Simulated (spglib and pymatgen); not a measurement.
## HgBr$_{2}$: one structure

```
CELL_PARAMETERS angstrom
      2.36523    -3.42707     0.00000
      2.36523     3.42707     0.00000
      0.00000     0.00000    12.78552
ATOMIC_POSITIONS crystal
  Hg 0.66531 0.33469 0.49984
  Hg 0.33469 0.66531 0.99984
  Br 0.60897 0.39103 0.12714
  Br 0.39103 0.60897 0.62714
  Br 0.05958 0.94042 0.87302
  Br 0.94042 0.05958 0.37302
```

Task: Give the reciprocal lattice vectors (with 2π) and the volume of the Brillouin zone.

Result: rows in 1/Å:
```
 1.3282  -0.9167   0.0000
 1.3282   0.9167   0.0000
 0.0000   0.0000   0.4914
```

Zone volume 1.197 Å⁻³.

Task: Reduce the Γ-centred 9×9×3 Monkhorst–Pack mesh by symmetry and time reversal: how many points are left?

Result: 50 of 243.

Coordinates from mp-23292 of the Materials Project (computed, not measured). (spglib and pymatgen; tolerance 0.01 Å.)
